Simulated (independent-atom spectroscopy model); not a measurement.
## Na₆S₂ClO₈F: X-ray fluorescence

Material: Na₆S₂ClO₈F, density 2.563 g/cm³ (from a DFT-relaxed cell). Simulated primary fluorescence of a thick homogeneous sample (Sherman equation, xraylib cascade cross sections); no secondary enhancement or detector response. Only a fixed set of main lines is modelled (Kα, Kβ; from Sc Lℓ, Lη, Lα, Lβ1-4,6,15, Lγ1-3; from Gd Mα and Mβ, which are rough), and Siegbahn partners within 80 eV are merged at their weighted mean. Lines under 1 keV or 0.3 % are left out.

Conditions: 17.479 keV photons, incidence 30°, take-off 60° from the surface.

```tsv
energy (keV)	assignment	relative intensity	depth (μm)
1.041	Na Kα1,2	4.6	1.4
2.307	S Kα1,2	100.0	5.3
2.464	S Kβ1,3	7.4	6.4
2.622	Cl Kα1,2	68.0	4.7
2.816	Cl Kβ1,3	6.6	5.6
```

The depth is the 1/e sampling depth of each line in this geometry.

No peak is listed for O, F: its lines are not excited, lie outside the range or fall under the cut.
